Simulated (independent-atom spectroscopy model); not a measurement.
## Angle-resolved photoemission from 5 nm AlAs on SiO₂

Model calculation of the angle-resolved photoelectron peak ratio of a uniform film on a substrate, with effective attenuation lengths from TPP-2M inelastic mean free paths (nominal band gaps) corrected for elastic scattering by the single-scattering albedo, Dirac-Hartree-Slater cross sections, magic-angle geometry in the dipole approximation. Angles are from the surface normal. Film AlAs (3.33 g/cm³) on SiO₂ (2.2 g/cm³), photon energy 1486.7 eV, peaks As 3p3/2 (film) and O 1s (substrate).

Attenuation lengths: 2.69 nm for the film peak in the film, 2.01 nm for the substrate peak in the film and 2.59 nm in the substrate.

The ratio is R = R∞·[1 − exp(−d/(L_f cos θ))]/exp(−d/(L_s cos θ)), with L_f and L_s the first two lengths and R∞ = 0.4258 the ratio of the bulk signals, which holds the third.

| emission angle (°) | film/substrate ratio |
| --- | --- |
| 0 | 4.34 |
| 10 | 4.53 |
| 20 | 5.20 |
| 30 | 6.67 |
| 40 | 10.0 |
| 45 | 13.4 |
| 50 | 19.4 |
| 55 | 31.5 |
